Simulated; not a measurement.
Molecular dynamics on a 2×2×1 supercell (16 atoms) of TlBi (wurtzite), relaxed with r2SCAN. Forces come from PBEsol in a plane-wave code: a Langevin thermostat at fixed volume, 600 K, steps of 2 fs. Classical nuclei, no spin polarisation; a few dozen steps show the first response, not equilibrium. The structure comes from a prototype and may be hypothetical.

```yaml
crystal:
  lattice:
    - [9.7887644331, 0.0, 0.0]
    - [-4.8943822165, 8.4773186707, 0.0]
    - [0.0, 0.0, 7.9527333122]
  atoms:
    - { symbol: Tl, position: [0.1666666667, 0.3333333333, -0.0015499622] }
    - { symbol: Tl, position: [0.3333333333, 0.1666666667, 0.4984500378] }
    - { symbol: Bi, position: [0.1666666667, 0.3333333333, 0.3765499622] }
    - { symbol: Bi, position: [0.3333333333, 0.1666666667, 0.8765499622] }
    - { symbol: Tl, position: [0.1666666667, 0.8333333333, -0.0015499622] }
    - { symbol: Tl, position: [0.3333333333, 0.6666666667, 0.4984500378] }
    - { symbol: Bi, position: [0.1666666667, 0.8333333333, 0.3765499622] }
    - { symbol: Bi, position: [0.3333333333, 0.6666666667, 0.8765499622] }
    - { symbol: Tl, position: [0.6666666667, 0.3333333333, -0.0015499622] }
    - { symbol: Tl, position: [0.8333333333, 0.1666666667, 0.4984500378] }
    - { symbol: Bi, position: [0.6666666667, 0.3333333333, 0.3765499622] }
    - { symbol: Bi, position: [0.8333333333, 0.1666666667, 0.8765499622] }
    - { symbol: Tl, position: [0.6666666667, 0.8333333333, -0.0015499622] }
    - { symbol: Tl, position: [0.8333333333, 0.6666666667, 0.4984500378] }
    - { symbol: Bi, position: [0.6666666667, 0.8333333333, 0.3765499622] }
    - { symbol: Bi, position: [0.8333333333, 0.6666666667, 0.8765499622] }
kpoints:
  mp_grid: { grid: [3, 3, 2] }
hamiltonian:
  xc: pbesol
scf:
  occupations: { method: fermi_dirac, width: 0.052 }
md:
  ensemble: nvt_langevin
  temperature: 600
  timestep: 2.0
  n_steps: 40
  initial_velocities: maxwell_boltzmann
  seed: 7670
```

Command: `dft run input.yaml --threads 4 --pin off --max-ram 3686MiB --backend cpu --events-out ev --progress --plain --runs-dir out`. It ended after 7.6 min on 4 threads of Arm Neoverse V2, on a shared host; peak host memory 2.5 GiB.

```csv
step,t (fs),T (K),free energy F from step 0 (meV/atom),kinetic energy (meV/atom),largest force (eV/Å)
0,0,562,0.0,72.7,0.01
1,2,554,0.1,71.7,0.05
2,4,590,0.3,76.3,0.10
3,6,566,0.8,73.2,0.15
4,8,562,1.3,72.7,0.20
5,10,477,2.0,61.7,0.24
6,12,476,2.8,61.5,0.29
7,14,455,3.8,58.8,0.33
8,16,421,4.7,54.4,0.37
9,18,485,5.8,62.7,0.42
10,20,547,7.0,70.7,0.47
11,22,492,8.4,63.5,0.52
12,24,569,9.8,73.5,0.58
13,26,497,11.4,64.2,0.64
14,28,494,13.0,63.8,0.69
15,30,517,14.8,66.9,0.74
16,32,519,16.7,67.1,0.80
17,34,471,18.5,60.8,0.87
18,36,477,20.5,61.6,0.94
19,38,515,22.6,66.6,1.01
20,40,554,24.8,71.6,1.08
21,42,532,27.1,68.8,1.16
22,44,528,29.4,68.3,1.22
```

The temperature starts at 562 K, is lowest at step 8 (421 K, 16 fs) and ends at 528 K. By the last step the atoms have moved 0.10 Å in the root mean square, the drift of the whole cell taken out, 0.14 Å at most. The job's limit cut the run after 22 of 40 steps.

Positions (Å) and forces (eV/Å) at step 22:
```
Tl  -0.004   2.852  -0.071    -0.058  -0.199   0.259
Tl   2.349   1.413   4.000     0.917  -0.532   0.278
Bi   0.124   2.771   3.011    -0.834   0.816  -0.368
Bi   2.464   1.375   7.041    -0.337   0.268  -0.366
Tl  -2.423   7.077  -0.145    -0.046  -0.269   0.532
Tl  -0.005   5.685   4.034     0.121  -0.060  -0.996
Bi  -2.496   7.026   2.985     0.251   0.122  -0.261
Bi  -0.017   5.648   6.869     0.082  -0.056   0.708
Tl   4.874   2.720  -0.053     0.262   0.583   0.438
Tl   7.403   1.433   3.905    -0.082  -0.184   0.111
Bi   4.885   2.868   3.108    -0.069  -0.663  -0.499
Bi   7.326   1.340   7.025     0.190   0.371  -0.446
Tl   2.337   7.086  -0.007     0.295  -0.372  -0.129
Tl   4.878   5.602   3.956     0.183   0.292   0.396
Bi   2.539   7.005   2.900    -0.491   0.220   0.479
Bi   4.906   5.700   7.006    -0.383  -0.335  -0.136
```
